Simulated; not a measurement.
**Computed energy against volume: hypothetical BiWN3 (space group R3c)**

hypothetical BiWN₃ (space group R3c)

```cif
data_Bi6N18W6
_chemical_formula_sum 'W6 Bi6 N18'
_space_group_name_H-M_alt 'R3c :H'
_space_group_IT_number 161
_space_group_name_Hall 'R 3 -2"c'
_cell_length_a 5.68332
_cell_length_b 5.68332
_cell_length_c 14.35800
_cell_angle_alpha 90.000
_cell_angle_beta 90.000
_cell_angle_gamma 120.000
loop_
_atom_site_label
_atom_site_type_symbol
_atom_site_symmetry_multiplicity
_atom_site_Wyckoff_symbol
_atom_site_fract_x
_atom_site_fract_y
_atom_site_fract_z
_atom_site_occupancy
W1 W 6 a 0.00000 0.00000 0.26139 1
Bi1 Bi 6 a 0.00000 0.00000 0.49274 1
N1 N 18 b 0.00479 0.43972 0.03763 1
```
(The calculation used a cell of 10 atoms; values per cell refer to that cell.)

This relaxed cell (volume V₀) is scaled evenly in all directions, its shape held. The atoms relax within the cell's symmetry.

All values below come from PBE (plane waves to 420 eV, PAW, scalar-relativistic). k mesh 7×7×7 (Γ-centred), Fermi-Dirac smearing 0.05 eV. Energies are smeared free energies. Compression counts positive. With the shape held, the modulus is that of even scaling; a crystal free to change shape is softer. BiWN3 is run without spin polarisation. BiWN3 was placed on the given prototype; in this space group it isn't among the measured cells at hand, so it is a hypothetical phase, unless it forms under other conditions. BiWN3 was relaxed with its symmetry unable to fall. Spin-orbit coupling is left out, though Bi and W are heavy. The zero of ΔE is the relaxed starting cell.

```tsv
V/V₀	ΔE (meV/atom)	P (GPa)
0.940	23.3	10.0
0.950	15.7	8.0
0.960	9.8	6.2
0.970	5.4	4.5
0.980	2.3	2.9
0.990	0.6	1.4
1.000	0.0	0.0
1.010	0.5	-1.3
1.020	2.1	-2.4
1.030	4.6	-3.5
1.040	7.9	-4.5
1.050	12.1	-5.4
1.060	16.9	-6.2
```

Derived quantities:

```yaml
pressure_at_the_smallest_volume: 10.0 GPa
energy_cost_of_the_largest_compression: 23.3 meV/atom
energy_cost_of_the_largest_expansion: 16.9 meV/atom
Bulk modulus at fixed cell shape B₀ (third-order Birch-Murnaghan fit): 131 GPa
Pressure derivative B₀′ (fit): 7.0
equilibrium_volume_of_the_fit: 13.39 Å³/atom
Pressure for 5 % compression (fit): 8.1 GPa
```

(Under strain, the slope of the energy per volume gives the stress and its curvature an elastic modulus.)
